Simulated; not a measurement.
# Data sheet: InP (DFT)

InP:
```
InP
1.0
    4.14878     0.00000     0.00000
   -2.07439     3.59295     0.00000
    0.00000     0.00000     6.80899
In P
2 2
Cartesian
  2.07439   1.19765   3.40590
  0.00000   2.39530   0.00140
  2.07439   1.19765   5.95646
  0.00000   2.39530   2.55197
```

Space group P6_3mc (No. 186), wurtzite; conventional cell a = b = 4.1488 Å, c = 6.8090 Å, α = β = 90.00°, γ = 120.00°.

Method: plane-wave PAW PBEsol. Structure relaxed to zero pressure with the same functional. Other levels are named where they apply.

**Cell and energy**

```
Item                                                           Value
-----------------------------------------------------  -------------
Volume per atom                                             25.37 Å³
Density                                                   4.77 g/cm³
Formation energy from the elements (no fitted shifts)  -0.21 eV/atom
```

**Electronic structure**

```
Property                                                                             Result
------------------------------------------------  -----------------------------------------
Band gap                                                                   0.64 eV (direct)
Valence-band maximum                                                                   at Γ
Conduction-band minimum                                                                at Γ
Electron effective mass                           0.050, 0.055, 0.055 mₑ (principal values)
Electron effective mass with spin–orbit coupling  0.050, 0.055, 0.055 mₑ (principal values)
Hole effective mass, band 1 of 2 at the edge                0.053 along x, 1.0 along z (mₑ)
Hole effective mass, band 2 of 2 at the edge                  1.0 along x, 1.0 along z (mₑ)
Hole effective mass with spin–orbit coupling          0.10, 0.10, 1.1 mₑ (principal values)
Gap with spin–orbit coupling                                                        0.61 eV
```

**Mechanics**

```
Property                                                                                                        Value
-----------------------------------------------------------  --------------------------------------------------------
Bulk modulus (Birch–Murnaghan fit)                                                                           66.5 GPa
Pressure derivative B′                                                                                            4.6
Elastic constants (relaxed ions, GPa)                        C11 = 113, C12 = 48.9, C13 = 36.8, C33 = 130, C44 = 26.3
Mechanical stability                                                           stable (all eigenvalues of C positive)
Hill bulk and shear moduli                                                                          66.7 and 31.8 GPa
Young's modulus                                                                                              82.2 GPa
Poisson's ratio                                                                                                  0.29
Debye temperature from the elastic constants                                                                    292 K
Piezoelectric stress constants (proper, relaxed ions, C/m²)          e15 = e24 = -0.03, e31 = e32 = -0.08, e33 = 0.02
```

The workflow started from a Materials Project entry (that database holds measured and hypothetical structures alike); the Crystallography Open Database copy checked does not list it. It is not the phase usual at ambient conditions (space group No. 216). Symmetry was held in the PBEsol relaxation; whether a distortion lowers the energy is not shown. Signs of piezoelectric constants follow the polarity of the cell as given. The references are the lowest solids computed at this level, not always the standard phases. Spin–orbit coupling is left out wherever it is not named.

Potentials: the later of the program's two PAW sets.
